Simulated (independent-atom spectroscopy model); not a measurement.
Tl₆SeI₄: microprobe k-ratios

Material: Tl₆SeI₄, density 6.685 g/cm³ (from a DFT-relaxed cell). k-ratios are calculated against notional pure-element standards by Monte Carlo with 8000 tracks; absorption is included, secondary fluorescence is not, and H to Be give no line.

Input settings:

```yaml
task: "epma"
elements: ["Tl", "Se", "I"]
counts: [6, 1, 4]
density: 6.685   # g/cm^3
beam_energy: 15.0   # keV
take_off_angle: 40   # deg
```

Beam 15 keV at normal incidence, take-off angle 40°.

```csv
line,mass share (%),k-ratio,k / mass fraction,escaping fraction,mean depth (nm)
Tl Mα,67.6,0.621,0.92,0.74,270
Se Lα,4.4,0.0309,0.71,0.47,280
I Lα,28.0,0.260,0.93,0.79,240
```

Run: 0.45 s of CPU time on 1 thread of Intel(R) Xeon(R) Processor @ 2.60GHz (shared host), peak memory 0.87 GiB. The time includes the standards where they had not yet been cached.
